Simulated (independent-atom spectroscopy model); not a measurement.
Electron backscattering and penetration of SmCu₂O₄

Material: SmCu₂O₄, density 7.164 g/cm³ (from a DFT-relaxed cell). Monte Carlo simulation with 6000 electron tracks, free-atom Dirac elastic cross sections and the Joy-Luo stopping power; no straggling, secondaries or channelling.

Input settings:

```yaml
task: "sem"
elements: ["Sm", "Cu", "O"]
counts: [1, 2, 4]
density: 7.164   # g/cm^3
beam_energy: [3, 7, 10]   # keV
tilt: 30   # deg
```

Beam tilt 30° from the normal.

```
beam (keV)  backscatter coefficient  mean exit energy / beam energy  depth holding 99 % of tracks (nm)  median deposition depth (nm)  radius holding 90 % of exits (nm)
         3                     0.35                            0.71                                 63                            19                                 34
         7                     0.37                            0.70                                230                            67                                130
        10                     0.36                            0.72                                410                           120                                220
```

Run: 0.60 s of CPU time on 1 thread of Intel(R) Xeon(R) Processor @ 2.60GHz (shared host), peak memory 0.87 GiB.
